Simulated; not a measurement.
TaRh3:
Space group Pm-3m (No. 221); a = b = c = 3.8198 Å, α = β = γ = 90.00°

| atom | site | symmetry | x | y | z |
|---|---|---|---|---|---|
| Ta | 1a | m-3m | 0.0000 | 0.0000 | 0.0000 |
| Rh | 3c | 4/mm.m | 0.0000 | 0.5000 | 0.5000 |

Relaxed with LDA.

Task: Decompose the optical modes at the zone centre into irreducible representations, and say which are infrared and Raman allowed.

Result: Point group m-3m: Γ_opt = 2T1u + T2u. Infrared: T1u. Raman: none.

Task: Assign frequencies (DFPT, LDA in a plane-wave PAW code).

Result: T1u 133, T2u 185, T1u 233 cm⁻¹.

The first step of the workflow began from a Materials Project structure, measured or hypothetical; the Crystallography Open Database files this formula in space group No. 221, but the cells were not matched. Whether it is the stable phase at ambient conditions was not checked. Symmetry was held in the LDA relaxation; of distortions, only those at the zone centre were tested. The run is not spin-polarised. As this level gives no gap, phonon frequencies hold no LO–TO term and depend on the k-mesh and smearing (Fermi–Dirac, 0.1 eV here). Scalar-relativistic: spin–orbit coupling is off unless named, which matters more the heavier the elements.

Potentials: the later of the program's two PAW sets.
